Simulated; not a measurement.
A starting guess for YN:

```xyz
8
Lattice="3.3792 0.0000 0.0000 -1.6896 2.9264 0.0000 0.0000 0.0000 11.4000" Properties=species:S:1:pos:R:3 pbc="T T T"
Y      0.0000     1.9510     1.4250
Y      1.6896     0.9755     7.1250
Y      1.6896     0.9755     9.9750
Y      0.0000     1.9510     4.2750
N      0.0000     0.0000     0.0000
N      0.0000     0.0000     5.7000
N      0.0000     1.9510     8.5500
N      1.6896     0.9755     2.8500
```

**Question.** What pressure and largest force component does PBEsol (plane waves, PAW) find here?

**Answer.** 4.7 GPa and 1.15 eV/Å.

**Question.** Cell and atoms are relaxed under the start's symmetry. What changes?

**Answer.** The volume grows by 2.9 % and the energy changes by -16 meV/atom; space group P6_3/mmc. Structure at the end of this first relaxation, on a coarse k-mesh:
```xyz
8
Lattice="3.4044 0.0000 0.0000 -1.7022 2.9483 0.0000 0.0000 0.0000 11.5580" Properties=species:S:1:pos:R:3 pbc="T T T"
Y      0.0000     1.9655     1.4095
Y      1.7022     0.9828     7.1885
Y      1.7022     0.9828    10.1485
Y      0.0000     1.9655     4.3695
N      0.0000     0.0000     0.0000
N      0.0000     0.0000     5.7790
N      0.0000     1.9655     8.6685
N      1.7022     0.9828     2.8895
```

The cell is a constructed one: a structure type filled with these elements; the Crystallography Open Database copy checked does not list it. COD files the formula under space group No. 225, so this cell is another polymorph or a model. Whether it is the stable phase at ambient conditions was not checked. The PBEsol relaxation kept the symmetry of its start; its stability against distortions is not shown here. No spin polarisation was allowed.

Potentials: the later of the program's two PAW sets.
